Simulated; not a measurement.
The relaxed structure here is a generated cell of Sr: the first start was made by placing the elements on the sites of a structure type, and the end was not matched to a known phase here, so it may be hypothetical. Known forms of Sr include space group No. 225.

A relaxed structure of Sr. The numbers are results of r2SCAN (plane waves to 500 eV, PAW, scalar-relativistic), not measurements.

```
CELL_PARAMETERS angstrom
      7.68606     0.00000     0.00000
      0.00000     7.68606     0.00000
      0.00000     0.00000     7.68606
ATOMIC_POSITIONS crystal
  Sr 0.25000 0.00000 0.50000
  Sr 0.75000 0.00000 0.50000
  Sr 0.00000 0.50000 0.25000
  Sr 0.00000 0.50000 0.75000
  Sr 0.50000 0.25000 0.00000
  Sr 0.50000 0.75000 0.00000
  Sr 0.00000 0.00000 0.00000
  Sr 0.50000 0.50000 0.50000
```

Question: Find the space group and the Wyckoff positions (tolerance 0.01 Å).

Answer: Space group Pm-3n (No. 223); a = b = c = 7.6861 Å, α = β = γ = 90.00°

```tsv
atom	site	symmetry	x	y	z
Sr	6c	-4m.2	0.0000	0.5000	0.2500
Sr	2a	m-3.	0.0000	0.0000	0.0000
```

Question: Give the shortest Sr–Sr distance.

Answer: 3.84 Å.

Volume per atom: 56.76 Å³
Density: 2.56 g/cm³
Band gap: no gap (metallic)
Density of states at the Fermi level: about 0.98 states/eV/atom (0.05 eV Fermi–Dirac broadening, 6×6×6 k-mesh)

No spin polarisation in the result.

The run could not lose the symmetry of its start: the end is stationary, and may be a saddle point rather than a minimum.

All atoms sit on sites fixed by symmetry, so only the cell could relax.
